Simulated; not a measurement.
**EuAl2Ge2**

The computed numbers are results of PBE with spin–orbit coupling (two-component spinors) in a plane-wave PAW code at 420 eV, Γ-centred 8×8×4 mesh, 0.05 eV Gaussian smearing. The datasets are the program's generated set soft_2.

```yaml
crystal:
  lattice:
    - [4.26029, 0.00000, 0.00000]
    - [-2.13014, 3.68952, 0.00000]
    - [0.00000, 0.00000, 7.09253]
  atoms:
    - { symbol: Eu, position: [0.00000, 0.00000, 0.00000] }
    - { symbol: Al, position: [0.33333, 0.66667, 0.63256] }
    - { symbol: Al, position: [0.66667, 0.33333, 0.36744] }
    - { symbol: Ge, position: [0.33333, 0.66667, 0.26247] }
    - { symbol: Ge, position: [0.66667, 0.33333, 0.73753] }
```

The chain of runs began from a measured cell (COD), expanded in volume.

Magnetic state: ferromagnetic, site spin moments Eu 6.30 μB, along [001] (Cartesian), which lowers the symmetry.

The cell is relaxed to zero pressure at this level.

The cell has space group P-3m1 (read at 0.01 Å). In it the stress is -0.01, -0.01, 0.00, 0.00, 0.00, 0.00 GPa and the largest force component 0.002 eV/Å. Each change below starts from this cell, without further relaxation. Stress is in GPa, positive in compression, in the order xx, yy, zz, yz, xz, xy; energies are counted from the cell above and are free energies with the smearing's entropy, which match forces and stress in a metal.

Problem. What happens when atom 3 (Al) is moved by 0.12 Å along z?

Solution. The energy changes by 46.6 meV per cell, and the force on it along the shift is -0.824 eV/Å (−F/u = 6.86 eV/Å²). Stress: -0.27, -0.27, 1.33, 0.00, 0.00, 0.00.
```
atom  Fx (eV/Å)     Fy      Fz
 Eu1      0.000  0.000   0.172
 Al2      0.000  0.000   0.006
 Al3      0.000  0.000  -0.824
 Ge4      0.000  0.000   0.169
 Ge5      0.000  0.000   0.477
```
In a harmonic crystal the energy would rise by −½F·u = ½ × 6.86 × 0.12² eV = 49.4 meV, close to the run's value; the rest is anharmonic or numerical.

Problem. What stress follows from an engineering strain of -2 % in xx, atoms carried along?

Solution. 2.72, 0.57, 0.64, -0.38, 0.00, 0.00 GPa; the energy changes by 18.6 meV per cell.
```tsv
atom	Fx (eV/Å)	Fy	Fz
Eu1	0.000	0.000	0.000
Al2	0.000	0.093	-0.038
Al3	0.000	-0.093	0.038
Ge4	0.000	0.071	-0.017
Ge5	0.000	-0.071	0.017
```
The change of the stress over the strain gives a clamped-atom stiffness of about 137 GPa for this component, a secant value that lies under the elastic constant in tension and over it in compression, by several per cent for each per cent of strain.
In a harmonic crystal the energy would rise by V(½Cε² − σ₀ε), with σ₀ the stress of the unstrained cell, = 18.8 meV, which matches.

Without a U the 4f levels of Eu lie too near the Fermi level, so their share of the states there, and what hangs on it, is overstated. Only parallel moments were tried, so the real magnetic order may be another.

Cost: 3 timed runs behind this (inputs of 5 atoms) took 40 s to 3 min of wall time each, on 4 threads of Arm Neoverse V2. Launch command: `dft run input.yaml --threads 4 --pin off --max-ram 7168MiB --backend cpu --events-out ev --progress --plain --runs-dir out`. The hosts were shared, and the program was a development build.
